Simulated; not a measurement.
An input:

Input:
```yaml
crystal:
  lattice:
    - [3.6399997966, 0.0, 0.0]
    - [-1.8199998983, 3.1523322936, 0.0]
    - [0.0, 0.0, 5.78032]
  atoms:
    - { symbol: Gd, position: [0.3333333333, 0.6666666667, 0.75], spin: 7.0 }
    - { symbol: Gd, position: [0.6666666667, 0.3333333333, 0.25], spin: 7.0 }
kpoints:
  mp_grid: { grid: [10, 10, 6] }
hamiltonian:
  xc: r2scan
  pseudopotentials: { kind: paw }
magnetization: { spin_polarized: true }
scf:
  occupations: { method: gaussian, width: 0.1 }
relax:
  f_tol: 0.02
  max_steps: 150
  cell: {}
output: { eigenvalues: true, populations: true }
```

How many symmetry operations and irreducible k-points will the run report?

24 operations, 56 of 600 k-points.

With a cutoff of 500 eV, how many plane waves at Γ?

1713.

It took around 110 core-seconds (rough) on shared server cores.

Space group P6_3/mmc (hcp (Mg type)). Symmetry was held in the r²SCAN relaxation. The runs shown start from the moments given; the last run of the workflow is ferromagnetic, chosen from 3 collinear starts compared on coarse meshes (ties went to the first, and starts can fall back to one state), not a proven ground state. Textbook magnetic order: ferromagnetic. Caveat: open 4f shells can settle in a state that is not the lowest. No Hubbard U is applied. Scalar-relativistic: spin–orbit coupling is off unless named, which matters more the heavier the elements.

Potentials: the later of the program's two PAW sets.

The program is a plane-wave DFT code.
